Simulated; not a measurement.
RuS2:
```cif
data_Ru4S8
_chemical_formula_sum 'Ru4 S8'
_space_group_name_H-M_alt 'Pa-3'
_space_group_IT_number 205
_space_group_name_Hall '-P 2ac 2ab 3'
_cell_length_a 5.54976
_cell_length_b 5.54976
_cell_length_c 5.54976
_cell_angle_alpha 90.000
_cell_angle_beta 90.000
_cell_angle_gamma 90.000
loop_
_atom_site_label
_atom_site_type_symbol
_atom_site_symmetry_multiplicity
_atom_site_Wyckoff_symbol
_atom_site_fract_x
_atom_site_fract_y
_atom_site_fract_z
_atom_site_occupancy
Ru1 Ru 4 a 0.00000 0.00000 0.00000 1
S1 S 8 c 0.38614 0.38614 0.38614 1
```

Relaxed with LDA.

**Question.** Decompose the optical modes at the zone centre into irreducible representations, and say which are infrared and Raman allowed.

**Answer.** Point group m-3: Γ_opt = Ag + 2Au + Eg + 2Eu + 3Tg + 5Tu. Infrared: Tu. Raman: Ag, Eg, Tg.

**Question.** Assign frequencies (DFPT, plane-wave PAW LDA; without the LO–TO term).

**Answer.** Au 182, Tu 188, Eu 204, Tu 250, Au 319, Tu 337, Tu 372, Tg 373, Ag 373, Eg 373, Eu 377, Tu 392, Tg 403, Tg 447 cm⁻¹.

The cell was relaxed with LDA under the symmetry of its start. No spin polarisation was allowed.

Potentials: the later of the program's two PAW sets.
